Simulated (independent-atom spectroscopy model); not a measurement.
X-ray reflectivity of Co / SrTiO₃

Simulated: specular X-ray reflectivity by Parratt recursion with Névot-Croce roughness and Henke factors; no beam divergence or background; θ is the grazing angle of incidence, not 2θ. Photon energy 8047.8 eV; layers from the top.

| layer | density (g/cm³) | thickness (nm) | roughness of its top (nm) |
| --- | --- | --- | --- |
| Co | 7.82 | 3.18 | 0.93 |
| SrTiO₃ | 5.12 | substrate | 0.16 |

(θ (°), log₁₀ R): (0.100, -0.04), (0.150, -0.06), (0.200, -0.08), (0.250, -0.12), (0.300, -0.22), (0.350, -0.80), (0.400, -1.13), (0.450, -1.37), (0.500, -1.56), (0.550, -1.73), (0.600, -1.89), (0.650, -2.05), (0.700, -2.20), (0.750, -2.36), (0.800, -2.51), (0.850, -2.67), (0.900, -2.84), (0.950, -3.01), (1.000, -3.19), (1.050, -3.39), (1.100, -3.59), (1.150, -3.82), (1.200, -4.06), (1.250, -4.33), (1.300, -4.63), (1.350, -4.95), (1.400, -5.23), (1.450, -5.37), (1.500, -5.34), (1.550, -5.24), (1.600, -5.15), (1.650, -5.09), (1.700, -5.05), (1.750, -5.04), (1.800, -5.04), (1.850, -5.06), (1.900, -5.09), (1.950, -5.13), (2.000, -5.17), (2.050, -5.22), (2.100, -5.28), (2.150, -5.33), (2.200, -5.39), (2.250, -5.44), (2.300, -5.50), (2.350, -5.55), (2.400, -5.60), (2.450, -5.65), (2.500, -5.69), (2.550, -5.73), (2.600, -5.78), (2.650, -5.82), (2.700, -5.85), (2.750, -5.89), (2.800, -5.93), (2.850, -5.97), (2.900, -6.00), (2.950, -6.04), (3.000, -6.07), (3.050, -6.11)

The reflectivity stays below one half from 0.35° on. Away from its ends the grid shows 1 minimum deeper than 0.02 in log₁₀ R, and log₁₀ R is -6.1 at 3.05°.
